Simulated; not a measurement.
Y2NS2:
```yaml
crystal:
  lattice:
    - [3.71732, 0.00000, 0.00000]
    - [-1.85866, 3.21929, 0.00000]
    - [0.00000, 0.00000, 38.00000]
  atoms:
    - { symbol: S, position: [0.33333, 0.66667, 0.42310] }
    - { symbol: Y, position: [0.66667, 0.33333, 0.46342] }
    - { symbol: N, position: [0.00000, 0.00000, 0.50000] }
    - { symbol: Y, position: [0.33333, 0.66667, 0.53658] }
    - { symbol: S, position: [0.66667, 0.33333, 0.57690] }
```
The layer is periodic in x and y and isolated along z.

In-plane strain on the r²SCAN+D4-relaxed layer, atoms relaxed; r²SCAN+D4 (plane waves, PAW). Strained cells keep their symmetry and size, so buckling under compression is not allowed; words on stability below refer to the unstrained layer.

| strain x / y (%) | ΔE (meV/atom) | tension xx (N/m) | tension yy (N/m) | thickness (Å) | work function (eV) |
|---|---|---|---|---|---|
| -4 / -4 | 22.8 | -3.96 | -3.96 | 6.16 | 7.50 |
| -2 / -2 | (withheld) | (withheld) | (withheld) | (withheld) | (withheld) |
| -1 / 0 | 0.5 | -0.65 | -0.27 | 5.88 | 7.55 |
| 0 / 0 | 0.0 | 0.00 | 0.00 | 5.84 | 7.54 |
| 1 / 0 | 0.5 | 0.65 | 0.25 | 5.81 | 7.53 |
| 2 / 2 | 5.3 | 1.72 | 1.72 | 5.69 | 7.49 |
| 4 / 4 | (withheld) | (withheld) | (withheld) | (withheld) | (withheld) |

Problem. Fill in the missing entries.

Solution. 
- -2 / -2, ΔE (meV/atom): 5.6
- -2 / -2, tension xx (N/m): -1.94
- -2 / -2, tension yy (N/m): -1.94
- -2 / -2, thickness (Å): 5.99
- -2 / -2, work function (eV): 7.55
- 4 / 4, ΔE (meV/atom): 21.2
- 4 / 4, tension xx (N/m): 3.39
- 4 / 4, tension yy (N/m): 3.39
- 4 / 4, thickness (Å): 5.55
- 4 / 4, work function (eV): 7.42

Space group P-3m1 (M2XT2 MXene (fcc sites)-type). The layer was typed in or built on a layer type; whether it exists free-standing was not checked. The r²SCAN+D4 relaxation kept the symmetry of its start; its stability against distortions is not shown here. The workflow began spin-polarised and lost its moments.

Potentials: the later of the program's two PAW sets.
